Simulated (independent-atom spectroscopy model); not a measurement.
# X-ray reflectivity of ZnSe / Ru / SiC / Ti / InP

Calculated: specular X-ray reflectivity by Parratt recursion with Névot-Croce roughness and Henke factors; no beam divergence or background; θ is the grazing angle of incidence, not 2θ. Photon energy 10000 eV; layers from the top.

```tsv
layer	density (g/cm³)	thickness (nm)	roughness of its top (nm)
ZnSe	4.93	4.01	0.66
Ru	12.27	4.55	0.2
SiC	2.79	40.9	0.2
Ti	3.88	4.53	0.1
InP	4.81	substrate	0.39
```

```tsv
θ (°)	log₁₀ R
0.06	-0.01
0.07	-0.02
0.08	-0.02
0.09	-0.02
0.1	-0.02
0.11	-0.02
0.12	-0.03
0.13	-0.03
0.14	-0.03
0.15	-0.04
0.16	-0.04
0.17	-0.04
0.18	-0.05
0.19	-0.05
0.2	-0.06
0.21	-0.07
0.22	-0.07
0.23	-0.15
0.24	-0.10
0.25	-0.11
0.26	-0.15
0.27	-0.21
0.28	-0.22
0.29	-0.22
0.3	-0.23
0.31	-0.27
0.32	-0.32
0.33	-0.37
0.34	-0.40
0.35	-0.42
0.36	-0.46
0.37	-0.51
0.38	-0.57
0.39	-0.63
0.4	-0.69
0.41	-0.74
0.42	-0.80
0.43	-0.85
0.44	-0.91
0.45	-0.97
```

The reflectivity stays below one half from 0.32° on. Away from its ends the grid shows 1 minimum deeper than 0.02 in log₁₀ R, and log₁₀ R is -1.0 at 0.45°.
